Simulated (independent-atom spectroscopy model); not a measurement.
Peak areas are calculated for a homogeneous solid (computed cross sections, dipole angular factors, TPP-2M paths, tabulated binding energies of the elements, no chemical shifts). The TPP-2M gap parameter is set to 0, which shortens the paths if the solid is an insulator. Listed are full shells bound by more than 14 eV, with kinetic energy above 150 eV and area above 1 % of the strongest (a doublet is listed only if both partners pass the cuts on binding and kinetic energy, and then whole if its stronger partner passes 1 %); Auger lines and the 2s levels of N, O and F are left out, and shallow levels are bands in real solids. Conditions: photon energy 1253.6 eV, 60° between source and analyser; density 8.023 g/cm³.

Task: Every element of the compound shows at least one peak. Which elements are present, and in what ratio?

```
binding energy (eV)  relative intensity
               16.8                 1.3
               19.3                0.64
               58.9                19.5
               59.9                10.1
              101.0                11.4
              102.5                11.2
              105.3                 7.7
              196.0                 7.2
              205.8                 3.4
              274.7                 2.8
              778.1               100.0
              793.2                50.4
              836.0                39.5
              853.0                26.3
              925.1                27.5
```

In this model the signal per atom, relative to the largest, is 1.00 for the peak at 836.0, 0.506 for the peak at 778.1.

Result: LaCo₅. Assignments: 16.8 La 5p3/2, 19.3 La 5p1/2, 58.9 Co 3p3/2, 59.9 Co 3p1/2, 101.0 Co 3s, 102.5 La 4d5/2, 105.3 La 4d3/2, 196.0 La 4p3/2, 205.8 La 4p1/2, 274.7 La 4s, 778.1 Co 2p3/2, 793.2 Co 2p1/2, 836.0 La 3d5/2, 853.0 La 3d3/2, 925.1 Co 2s. Intensity over signal per atom gives La 39.5/1.00 ≈ 39, Co 100.0/0.506 ≈ 200, in the ratio 1 : 5.
